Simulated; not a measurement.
Two states of SrMnO3

```
Mn O Sr
1.0
     0.00000    3.77302    3.77302
     3.77302    0.00000    3.77302
     3.77302    3.77302    0.00000
Mn O Sr
2 6 2
Direct
  0.00000 0.00000 0.00000
  0.50000 0.50000 0.50000
  0.75000 0.25000 0.25000
  0.25000 0.75000 0.75000
  0.25000 0.75000 0.25000
  0.75000 0.25000 0.75000
  0.25000 0.25000 0.75000
  0.75000 0.75000 0.25000
  0.25000 0.25000 0.25000
  0.75000 0.75000 0.75000
```

Single point with LDA, with U_eff = 5.57 eV on Mn d (all-electron-ortho-atomic projectors). Cutoff 420 eV, PAW datasets, 6×6×6 Γ-centred k mesh, fermi-dirac filling (width 0.0439 eV).

State A: Mn1 down, Mn2 up (collinear spin). State B: Mn1 up, Mn2 up (collinear spin).

**Question.** Which state is lower, and how do they differ?

**Answer.** State A is lower by 9.0 meV an atom at zero smearing; in free energy at this smearing B lies +7.7 meV an atom from A.

| state | free energy (meV/atom) | largest moment in a small sphere (μB) | net moment (μB/cell) | gap on mesh (eV) | pressure (GPa) | largest force (eV/Å) |
| --- | --- | --- | --- | --- | --- | --- |
| A | 0.0 | 2.65 | 0.00 | 0.43 | -2.9 | 0.00 |
| B | 7.7 | 2.83 | 6.24 | metal | 1.2 | 0.00 |

Origin: a known structure type with other elements, at an estimated volume, so it need not be a known compound. Caveats: another magnetic order, which this cell may not hold, can open a gap.

Time and hardware: of two timed runs behind this (inputs of 10 atoms), the shorter took 43 s of wall time and the longer 3.3 min, on 2 threads of Arm Neoverse V1. Launch command: `dft run input.yaml --threads 2 --pin off --max-ram 5120MiB --backend cpu --events-out ev --progress --plain --runs-dir out`. The hosts were shared, and the program was a development build.
